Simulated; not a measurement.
AlN (rock salt, Fm-3m), plane-wave PAW PBE, all energies at zero smearing, with the estimated change up to a 700 eV cutoff added, with one set of potentials and settings (totals compare only within such a set). Cell of 2 atoms (1 Al, 1 N): -923.922 eV.

```json
[
 {"element": "Al", "reference phase": "Fm-3m, 1 atoms in the cell", "E (eV/atom)": "-537.5049"},
 {"element": "N", "reference phase": "Pa-3, 8 atoms in the cell", "E (eV/atom)": "-384.0325"}
]
```

Formation energy per atom, worked out: (-923.922 − 1×(-537.5049) − 1×(-384.0325))/2 = -1.192 eV/atom (-115 kJ per mol of atoms), at 0 K, without zero-point energy or fitted corrections.

This is a known high-pressure phase of the composition, computed here at zero pressure and temperature. Symmetry was held in the PBE relaxation; its stability against distortions is not shown here. The references are the lowest solids computed at this level, not always the standard phases (solids in place of the gases).

Potentials: the later of the program's two PAW sets.
